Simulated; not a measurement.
TaSe2:
```
CELL_PARAMETERS angstrom
     12.44518     0.00000     0.00000
     -6.22259    10.77784     0.00000
      0.00000     0.00000     6.23333
ATOMIC_POSITIONS crystal
  Ta 0.00000 0.00000 0.00000
  Se 0.12415 0.17478 0.28428
  Se 0.17478 0.05063 0.71572
  Ta 0.07031 0.28707 0.99965
  Se 0.19705 0.48560 0.25546
  Se 0.25109 0.35310 0.71937
  Ta 0.15222 0.63662 0.00206
  Se 0.28856 0.80295 0.25546
  Se 0.33333 0.66667 0.74629
  Ta 0.21676 0.92969 0.99965
  Se 0.35310 0.10201 0.28063
  Se 0.40686 0.97102 0.74783
  Ta 0.28707 0.21676 0.00035
  Se 0.43584 0.40686 0.25217
  Se 0.48560 0.28856 0.74454
  Ta 0.36338 0.51560 0.00206
  Se 0.51440 0.71144 0.25546
  Se 0.56416 0.59314 0.74783
  Ta 0.48440 0.84778 0.00206
  Se 0.59314 0.02898 0.25217
  Se 0.64690 0.89799 0.71937
  Ta 0.51560 0.15222 0.99794
  Se 0.66667 0.33333 0.25371
  Se 0.71144 0.19705 0.74454
  Ta 0.63662 0.48440 0.99794
  Se 0.74891 0.64690 0.28063
  Se 0.80295 0.51440 0.74454
  Ta 0.71293 0.78324 0.99965
  Se 0.82522 0.94937 0.28428
  Se 0.87585 0.82522 0.71572
  Ta 0.78324 0.07031 0.00035
  Se 0.89799 0.25109 0.28063
  Se 0.94937 0.12415 0.71572
  Ta 0.84778 0.36338 0.99794
  Se 0.97102 0.56416 0.25217
  Se 0.02898 0.43584 0.74783
  Ta 0.92969 0.71293 0.00035
  Se 0.05063 0.87585 0.28428
  Se 0.10201 0.74891 0.71937
```

Relaxed with PBE+D3(BJ). Special points in fractions of this cell's reciprocal vectors: Γ (0.000, 0.000, 0.000); M (0.500, 0.000, 0.000); K (0.333, 0.333, 0.000); A (0.000, 0.000, 0.500); L (0.500, 0.000, 0.500); H (0.333, 0.333, 0.500); H2 (0.333, 0.333, -0.500).

Task: List the band energies nearest the Fermi level at these points for PBE+D3(BJ) (plane waves, PAW).

Result: In eV from the Fermi level; about four levels below and three above (degenerate sets whole), none deeper than 8.9 eV; points with the same levels are listed once.

```json
[
 {"k": "Γ", "below": "-0.53 -0.41 -0.25 -0.25", "above": "0.35 0.35 0.36"},
 {"k": "M", "below": "-0.64 -0.52 -0.52 -0.41", "above": "0.09 0.36 0.39"},
 {"k": "K", "below": "-0.64 -0.47 -0.47 -0.36", "above": "0.14 0.14 0.58 0.58"},
 {"k": "A", "below": "-0.52 -0.52 -0.42 -0.42 -0.42", "above": "0.23 0.24 0.24"},
 {"k": "L", "below": "-0.96 -0.74 -0.31 -0.26", "above": "0.13 0.24 0.32"},
 {"k": "H", "below": "-1.18 -1.18 -1.18 -0.37 -0.37 -0.35", "above": "0.21 0.24 0.24"}
]
```

Space group P-3. The start of the workflow was typed in or built on a structure type; neither database checked (COD, Materials Project) lists it. COD files the formula under space group No. 2, 42, 166, 186, 194. Whether it is the stable phase at ambient conditions was not checked. The PBE+D3(BJ) relaxation kept the symmetry of its start; its stability against distortions is not shown here. No spin polarisation was allowed. With an odd number of electrons in the cell and no spin polarisation, the count alone makes it a metal. Scalar-relativistic: spin–orbit coupling is off unless named, which matters more the heavier the elements.

Potentials: the later of the program's two PAW sets.
